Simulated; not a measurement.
Relaxed-ion elastic tensor of Ti3AlB (anti-perovskite, Pm-3m) in GPa (Voigt order), plane-wave PAW r²SCAN; density 3.90 g/cm³, 15.43 Å³ per atom.

```json
[
 {"": "1", "1": "327", "2": "42.2", "3": "42.2", "4": "0.0", "5": "0.0", "6": "0.0"},
 {"": "2", "1": "42.2", "2": "327", "3": "42.2", "4": "0.0", "5": "0.0", "6": "0.0"},
 {"": "3", "1": "42.2", "2": "42.2", "3": "327", "4": "0.0", "5": "0.0", "6": "0.0"},
 {"": "4", "1": "0.0", "2": "0.0", "3": "0.0", "4": "88.8", "5": "0.0", "6": "0.0"},
 {"": "5", "1": "0.0", "2": "0.0", "3": "0.0", "4": "0.0", "5": "88.8", "6": "0.0"},
 {"": "6", "1": "0.0", "2": "0.0", "3": "0.0", "4": "0.0", "5": "0.0", "6": "88.8"}
]
```

**Question.** Is the crystal mechanically stable?

**Answer.** Yes: the smallest eigenvalue of C is 88.8 GPa.

**Question.** Work out the Voigt, Reuss and Hill averages.

**Answer.** K_V = 137, K_R = 137, K_H = 137; G_V = 110, G_R = 104, G_H = 107 GPa.

**Question.** Give Young's modulus, Poisson's ratio, Pugh's ratio and the universal anisotropy index.

**Answer.** E = 9KG/(3K + G) = 255 GPa; ν = 0.19; K/G = 1.28 (brittle by the Pugh limit of 1.75); A_U = 5G_V/G_R + K_V/K_R − 6 = 0.27.

**Question.** Estimate the sound speeds and the Debye temperature.

**Answer.** v_l = √((K + 4G/3)/ρ) = 8470 m/s, v_t = √(G/ρ) = 5240 m/s, mean 5780 m/s; Θ = (h/k)(3n/4πV)^(1/3) v_m = 691 K.

**Question.** Give the Zener ratio and Young's modulus along [100], [110] and [111].

**Answer.** A = 2C44/(C11 − C12) = 0.62; 1/E = S11 − 2(S11 − S12 − S44/2)Γ with Γ = 0, 1/4, 1/3 gives 317, 237, 219 GPa.

**Question.** Solve the Christoffel equation for the three sound speeds along [100], [110], [111].

**Answer.** Eigenvalues of C_ijkl n_j n_l equal ρv². In km/s, slowest first: [100] 4.77, 4.77, 9.15; [110] 4.77, 6.04, 8.37; [111] 5.65, 5.65, 8.09.

The start of the workflow was typed in or built on a structure type; neither database checked (COD, Materials Project) lists it. Its standing as an ambient phase is unchecked. Symmetry was held in the r²SCAN relaxation; whether a distortion lowers the energy is not shown. No spin polarisation was allowed. As this level gives no gap, shear constants depend on the k-mesh and smearing (Fermi–Dirac, 0.1 eV here).

Potentials: the earlier of the program's two PAW sets. The files were generated under PBE; for other functionals the program regenerates the frozen cores, and for LDA and PBEsol the local potential too.
